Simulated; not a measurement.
W2CO2:
```yaml
crystal:
  lattice:
    - [2.87980, 0.00000, 0.00000]
    - [-1.43990, 2.49398, 0.00000]
    - [0.00000, 0.00000, 37.00000]
  atoms:
    - { symbol: O, position: [0.00000, 0.00000, 0.42901] }
    - { symbol: W, position: [0.66667, 0.33333, 0.46223] }
    - { symbol: C, position: [0.00000, 0.00000, 0.50000] }
    - { symbol: W, position: [0.33333, 0.66667, 0.53777] }
    - { symbol: O, position: [0.00000, 0.00000, 0.57099] }
```
Free-standing layer in the xy plane with vacuum along z and no interaction between images.

Relaxed with PBE.

Tabulate the total density of states from DFT-PBE with PAW potentials.

States/eV per cell of 5 atoms, means over 0.25 eV bins, energy of the bin centre from the Fermi level.

| E (eV) | total |
|---|---|
| -7.85 | 1.27 |
| -7.60 | 1.52 |
| -7.35 | 2.58 |
| -7.10 | 2.21 |
| -6.85 | 2.28 |
| -6.60 | 2.99 |
| -6.35 | 3.13 |
| -6.10 | 4.37 |
| -5.85 | 2.79 |
| -5.60 | 3.02 |
| -5.35 | 4.27 |
| -5.10 | 6.03 |
| -4.85 | 5.00 |
| -4.60 | 5.98 |
| -4.35 | 3.54 |
| -4.10 | 2.97 |
| -3.85 | 2.13 |
| -3.60 | 1.75 |
| -3.35 | 2.53 |
| -3.10 | 2.57 |
| -2.85 | 2.58 |
| -2.60 | 3.55 |
| -2.35 | 1.96 |
| -2.10 | 0.54 |
| -1.85 | 1.79 |
| -1.60 | 2.59 |
| -1.35 | 1.39 |
| -1.10 | 1.50 |
| -0.85 | 3.37 |
| -0.60 | 3.08 |
| -0.35 | 1.63 |
| -0.10 | 0.43 |
| 0.15 | 0.61 |
| 0.40 | 0.46 |
| 0.65 | 0.40 |
| 0.90 | 0.37 |
| 1.15 | 0.36 |
| 1.40 | 0.47 |
| 1.65 | 0.74 |
| 1.90 | 0.88 |
| 2.15 | 1.63 |
| 2.40 | 3.47 |
| 2.65 | 5.79 |
| 2.90 | 5.29 |
| 3.15 | 1.78 |
| 3.40 | 2.65 |
| 3.65 | 3.17 |
| 3.90 | 3.37 |
| 4.15 | 4.03 |
| 4.40 | 4.38 |
| 4.65 | 4.29 |

Space group P-3m1 (M2XT2 MXene (hcp sites)-type). The layer was typed in or built on a layer type; whether it exists free-standing was not checked. The cell was relaxed with PBE under the symmetry of its start; whether a distortion lowers the energy is not shown. The run is not spin-polarised. No Hubbard U is applied. Scalar-relativistic: spin–orbit coupling is off unless named, which matters more the heavier the elements.

Potentials: the later of the program's two PAW sets.
